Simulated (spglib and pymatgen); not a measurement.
Space group I4/mmm (No. 139); a = 4.167 Å, b = 4.167 Å, c = 9.540 Å, α = 90.00°, β = 90.00°, γ = 90.00°

| atom | site | symmetry | x | y | z |
|---|---|---|---|---|---|
| Y | 2a | 4/mmm | 0.0000 | 0.0000 | 0.0000 |
| Si | 4e | 4mm | 0.0000 | 0.0000 | 0.3673 |
| Ru | 4d | -4m2 | 0.0000 | 0.5000 | 0.2500 |

Problem. What layers does a cut along (100) meet, and what is the surface unit cell?

Solution. Surface mesh 4.167 Å × 9.540 Å, angle 90.0°, area 39.76 Å². The stacking repeats (up to a lateral shift) every 2.084 Å. Layers (atoms within 0.1 Å grouped), per mesh:

```
layer  height (Å)      atoms  gap to next (Å)
-----  ----------  ---------  ---------------
1            0.00  Ru2 Si2 Y             2.08
```

Structure: Materials Project mp-568673, relaxed with DFT. Analysis: spglib and pymatgen, 0.01 Å.
